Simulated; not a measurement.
BP (rock salt, space group No. 225) at seven volumes, PBEsol in a plane-wave PAW code, scaled uniformly. One row is withheld.

| V (Å³/atom) | P (GPa) |
|---|---|
| 8.972 | 19.72 |
| 9.268 | 12.30 |
| 9.564 | 5.74 |
| 9.859 | 0.01 |
| 10.155 | -4.90 |
| 10.451 | ? |
| 10.747 | -12.53 |

Problem. Fit the shown pressures and predict the withheld one.

Solution. P = (3/2)B₀(x^(7/2) − x^(5/2))[1 + (3/4)(B′ − 4)(x − 1)] with x = (V₀/V)^(2/3). Least squares on the six rows gives V₀ = 9.863 Å³/atom, B₀ = 174 GPa, B′ = 3.94. At V = 10.451, x = 0.9621 and P = -8.99 GPa. The run itself gave -9.00 GPa.

Space group Fm-3m (rock salt). The start of the workflow was typed in or built on a structure type; neither database checked (COD, Materials Project) lists it. It is not the phase usual at ambient conditions (space group No. 216). Symmetry was held in the PBEsol relaxation; of distortions, only those at the zone centre were tested. Its formation energy is positive at this level, so the cell may be metastable or incomplete.

Potentials: the earlier of the program's two PAW sets. The files were generated under PBE; for other functionals the program regenerates the frozen cores, and for LDA and PBEsol the local potential too.
